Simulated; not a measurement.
hypothetical Co (simple cubic)

```xyz
1
Lattice="2.2937 0.0000 0.0000 0.0000 2.2937 0.0000 0.0000 0.0000 2.2937" Properties=species:S:1:pos:R:3 pbc="T T T"
Co     0.0000     0.0000     0.0000
```

Equation-of-state scan: isotropic scaling of the cell above, V₀ being its volume. Symmetry pins the atoms to their sites.

Level of theory: PBEsol (plane waves to 420 eV, PAW, scalar-relativistic). k mesh 20×20×20 (Γ-centred), Fermi-Dirac smearing 0.05 eV. E stands for the smeared free energy. Stress and pressure are positive under compression. Co was placed on the given prototype; in this space group it isn't among the measured cells at hand, so it is a hypothetical phase, unless it forms under other conditions; the measured ambient cells at hand have space group No. 194 or 225. Co was relaxed with its symmetry unable to fall. Relaxed Co ends ferromagnetic. The magnetic order is the one the run started from; other orders were not tried. ΔE is measured from the relaxed starting cell. The last digit holds for this mesh only.

```
V (Å³/atom)  ΔE (meV/atom)
-----------  -------------
10.861                72.4
11.062                48.5
11.263                30.0
11.464                16.3
11.665                 7.0
11.866                 1.7
12.067                 0.0
12.269                 1.5
12.470                 5.7
12.671                12.4
12.872                21.5
13.073            withheld
13.274                47.1
```

Task: Fit a third-order Birch-Murnaghan form (E₀, V₀, B₀, B₀′ free) to the given rows and predict ΔE at V = 13.073.

Result: Least squares on the 12 given rows: ΔE = E₀ + (9V₀B₀/16)·y²·[2 + (B₀′ − 4)y], y = (V₀/V)^(2/3) − 1, with V₀ = 12.077 Å³/atom, B₀ = 153.5 GPa (160.2 GPa = 1 eV/Å³; the term in eV is multiplied by 1000), B₀′ = 4.96, E₀ = -0.15 meV/atom; root-mean-square residual 0.17 meV/atom. At 13.073 the fit gives 33.5 meV/atom; the calculation gives 33.1 meV/atom, so the interpolation is off by 0.4 (+1.2 %). For the pressure the fit gives -10.0 GPa against the computed -10.2 GPa.

(Under strain, the slope of the energy per volume gives the stress and its curvature an elastic modulus.)
